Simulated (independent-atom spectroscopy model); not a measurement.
Simulated microprobe data: single-scattering Monte Carlo (8000 tracks, Dirac elastic cross sections, Joy-Luo stopping), k-ratios against notional pure-element standards, absorption on the way out, no fluorescence or Coster-Kronig feeding. H to Be give no line.

Question: At 15 keV and take-off angle 40° a compound of density 4.493 g/cm³ gives the k-ratios La Lα 0.499, Mg Kα 0.0892, Ni Kα 0.252. It holds only these elements. What is its simplest formula?

Answer: The composition follows by iterating the matrix correction: LaMg₂Ni, with mass fractions La 56.4 %, Mg 19.8 %, Ni 23.8 %. The matrix corrections, mass fraction over k-ratio, are La 1.13, Mg 2.21, Ni 0.95; the escaping fractions of the generated X-rays are La 0.94, Mg 0.32, Ni 0.95.

Run: 0.57 s of CPU time on 1 thread of Intel(R) Xeon(R) Processor @ 2.60GHz (shared host), peak memory 0.87 GiB. The time includes the standards where they had not yet been cached.
